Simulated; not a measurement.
A starting guess for Ti₃Al:

```yaml
crystal:
  lattice:
    - [5.95303, 0.00000, 0.00000]
    - [-2.97651, 5.15547, 0.00000]
    - [0.00000, 0.00000, 4.77479]
  atoms:
    - { symbol: Ti, position: [0.83920, 0.67840, 0.25000] }
    - { symbol: Ti, position: [0.16080, 0.83920, 0.75000] }
    - { symbol: Ti, position: [0.32160, 0.16080, 0.25000] }
    - { symbol: Ti, position: [0.16080, 0.32160, 0.75000] }
    - { symbol: Ti, position: [0.83920, 0.16080, 0.25000] }
    - { symbol: Ti, position: [0.67840, 0.83920, 0.75000] }
    - { symbol: Al, position: [0.33333, 0.66667, 0.25000] }
    - { symbol: Al, position: [0.66667, 0.33333, 0.75000] }
```

Problem. What pressure and largest force component does DFT-r²SCAN with PAW potentials find here?

Solution. -9.3 GPa and 0.86 eV/Å.

Problem. Cell and atoms are relaxed under the start's symmetry. What changes?

Solution. The volume shrinks by 9.6 % and the energy changes by -92 meV/atom; space group P6_3/mmc. Structure at the end of this first relaxation, on a coarse k-mesh:
```yaml
crystal:
  lattice:
    - [5.74796, 0.00000, 0.00000]
    - [-2.87398, 4.97788, 0.00000]
    - [0.00000, 0.00000, 4.63081]
  atoms:
    - { symbol: Ti, position: [0.82980, 0.65960, 0.25000] }
    - { symbol: Ti, position: [0.17020, 0.82980, 0.75000] }
    - { symbol: Ti, position: [0.34040, 0.17020, 0.25000] }
    - { symbol: Ti, position: [0.17020, 0.34040, 0.75000] }
    - { symbol: Ti, position: [0.82980, 0.17020, 0.25000] }
    - { symbol: Ti, position: [0.65960, 0.82980, 0.75000] }
    - { symbol: Al, position: [0.33333, 0.66667, 0.25000] }
    - { symbol: Al, position: [0.66667, 0.33333, 0.75000] }
```

The r²SCAN relaxation kept the symmetry of its start. No spin polarisation was allowed.

Potentials: the later of the program's two PAW sets.
